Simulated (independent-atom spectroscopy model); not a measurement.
X-ray reflectivity of SrTiO₃ / Ru / SiO₂

Model calculation of the specular X-ray reflectivity by Parratt recursion with Névot-Croce roughness and Henke factors; no beam divergence or background; θ is the grazing angle of incidence, not 2θ. Photon energy 8047.8 eV; layers from the top.

```tsv
layer	density (g/cm³)	thickness (nm)	roughness of its top (nm)
SrTiO₃	4.47	3.71	0.88
Ru	12.02	28.6	0.99
SiO₂	2.2	substrate	0.97
```

```csv
θ (°),log₁₀ R
0.08,-0.01
0.11,-0.01
0.14,-0.02
0.17,-0.02
0.2,-0.03
0.23,-0.04
0.26,-0.04
0.29,-0.05
0.32,-0.06
0.35,-0.08
0.38,-0.10
0.41,-0.14
0.44,-0.21
0.47,-0.45
0.5,-0.96
0.53,-1.16
0.56,-2.22
0.59,-1.61
0.62,-1.86
0.65,-3.31
0.68,-2.56
0.71,-2.21
0.74,-2.39
0.77,-3.24
0.8,-3.33
0.83,-2.59
0.86,-2.57
0.89,-3.08
0.92,-4.23
0.95,-2.99
0.98,-2.80
1.01,-3.10
1.04,-4.08
1.07,-3.54
1.1,-3.16
1.13,-3.27
1.16,-3.86
1.19,-4.32
1.22,-3.67
1.25,-3.59
1.28,-3.93
1.31,-4.86
1.34,-4.43
1.37,-4.09
1.4,-4.21
1.43,-4.82
1.46,-5.73
1.49,-4.82
1.52,-4.70
1.55,-5.02
```

The reflectivity stays below one half from 0.47° on. Away from its ends the grid shows 8 minima deeper than 0.02 in log₁₀ R, and log₁₀ R is -5.0 at 1.55°.
